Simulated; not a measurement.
ZrO$_{2}$:
```
CELL_PARAMETERS angstrom
      7.64587     0.00000     0.00000
      0.00000     3.42486     0.00000
      0.00000     0.00000     5.39379
ATOMIC_POSITIONS crystal
  Zr 0.83016 0.25000 0.14321
  Zr 0.16984 0.75000 0.85679
  Zr 0.66984 0.75000 0.64321
  Zr 0.33016 0.25000 0.35679
  O  0.10997 0.25000 0.10888
  O  0.89003 0.75000 0.89112
  O  0.39003 0.75000 0.60888
  O  0.60997 0.25000 0.39112
  O  0.35725 0.75000 0.13058
  O  0.64275 0.25000 0.86942
  O  0.14275 0.25000 0.63058
  O  0.85725 0.75000 0.36942
```

Tensor components refer to the Cartesian frame of this cell.

Q: Give the high-frequency dielectric tensor and the Born effective charge tensors of the independent atoms from DFPT, DFT-PBEsol with PAW potentials.

A: 
ε∞:
```
4.84  0.00  0.00
0.00  5.27  0.00
0.00  0.00  5.16
```
Z* of atom 1 (Zr), rows: field, columns: displacement, in e:
```
 4.76   0.00  -0.93
 0.00   5.36   0.00
 0.01   0.00   5.13
```
Z* of atom 5 (O), rows: field, columns: displacement, in e:
```
-3.15   0.00  -0.19
 0.00  -2.42   0.00
-0.36   0.00  -2.20
```
Z* of atom 9 (O), rows: field, columns: displacement, in e:
```
-1.61   0.00  -0.74
 0.00  -2.94   0.00
-0.80   0.00  -2.94
```

Space group Pnma. The workflow started from a Materials Project entry (that database holds measured and hypothetical structures alike); the Crystallography Open Database copy checked does not list it. It is not the phase usual at ambient conditions (space group No. 14). Symmetry was held in the PBEsol relaxation; whether a distortion lowers the energy is not shown. No spin polarisation was allowed. Scalar-relativistic: spin–orbit coupling is off unless named, which matters more the heavier the elements.

Potentials: the later of the program's two PAW sets.
